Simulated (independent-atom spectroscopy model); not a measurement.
**X-ray optical constants of Ba₂MoN₃**

Material: Ba₂MoN₃, density 5.644 g/cm³ (from a DFT-relaxed cell). Calculated from Henke scattering factors for independent atoms, n = 1 − δ + iβ; rough below about 100 eV and near edges. The attenuation length counts photoabsorption alone, and no critical angle is given where β exceeds 0.3 δ.

```tsv
hν (eV)	δ	β	attenuation length (μm)	critical angle (°)
150	2.602e-02	4.913e-03	0.134	13.1
183.3	1.354e-02	1.366e-03	0.394	9.43
2293.2	1.671e-04	3.326e-05	1.29	1.05
4510.8	4.471e-05	4.777e-06	4.58	0.542
8400	1.398e-05	1.566e-06	7.50	0.303
14500	4.704e-06	2.068e-07	32.9	0.176
17479.3	3.215e-06	1.022e-07	55.2	0.145
22162.9	1.995e-06	7.278e-08	61.2	0.114
```

The total electron density is 1.44 per Å³.
